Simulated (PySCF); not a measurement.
A molecule has these computed properties:

| Item | Result |
|---|---|
| mean static polarisability (PBE/def2-TZVP, PySCF; gas phase, geometry ωB97X-D3(BJ)/def2-SVP) | 60.9 bohr³ |
| highest occupied level (PBE/def2-TZVP, PySCF; gas phase, geometry ωB97X-D3(BJ)/def2-SVP) | -6.20 eV |
| orbital gap (PBE/def2-TZVP, PySCF; gas phase, geometry ωB97X-D3(BJ)/def2-SVP) | 2.85 eV |
| highest occupied level (B3LYP/def2-TZVP, PySCF; gas phase, geometry ωB97X-D3(BJ)/def2-SVP) | -7.41 eV |
| dipole moment (B3LYP/def2-TZVP, PySCF; gas phase, geometry ωB97X-D3(BJ)/def2-SVP) | 3.13 D |
| mean static polarisability (B3LYP/def2-TZVP, PySCF; gas phase, geometry ωB97X-D3(BJ)/def2-SVP) | 59.2 bohr³ |
| orbital gap (B3LYP/def2-TZVP, PySCF; gas phase, geometry ωB97X-D3(BJ)/def2-SVP) | 4.82 eV |
| dipole moment (PBE/def2-TZVP, PySCF; gas phase, geometry ωB97X-D3(BJ)/def2-SVP) | 2.97 D |

Task: Identify it.
A. CH12OSi4 (SMILES O[Si@H](C[SiH3])[SiH2][SiH3])
B. H2BrFGaN (SMILES [NH2][Ga]([F])[Br])
C. C2H7NOSi2 (SMILES CC1=N[SiH2]O[SiH2]1)
D. C3H4FNSi (SMILES F[Si@H]1C=CC=N1)

Result: D, C3H4FNSi (SMILES F[Si@H]1C=CC=N1). The others differ: H2BrFGaN (SMILES [NH2][Ga]([F])[Br]) has orbital gap 4.44 eV (PBE/def2-TZVP, PySCF; gas phase, geometry B3LYP-D3(BJ)/def2-SVP) and orbital gap 6.20 eV (B3LYP/def2-TZVP, PySCF; gas phase, geometry B3LYP-D3(BJ)/def2-SVP); C2H7NOSi2 (SMILES CC1=N[SiH2]O[SiH2]1) has dipole moment 1.66 D (B3LYP/def2-TZVP, PySCF; gas phase, geometry r2SCAN-D4/def2-SVP) and mean static polarisability 81.3 bohr³ (B3LYP/def2-TZVP, PySCF; gas phase, geometry r2SCAN-D4/def2-SVP); CH12OSi4 (SMILES O[Si@H](C[SiH3])[SiH2][SiH3]) has orbital gap 5.38 eV (PBE/def2-TZVP, PySCF; gas phase, geometry PBE0-D3(BJ)/def2-SVP) and orbital gap 6.94 eV (B3LYP/def2-TZVP, PySCF; gas phase, geometry PBE0-D3(BJ)/def2-SVP).
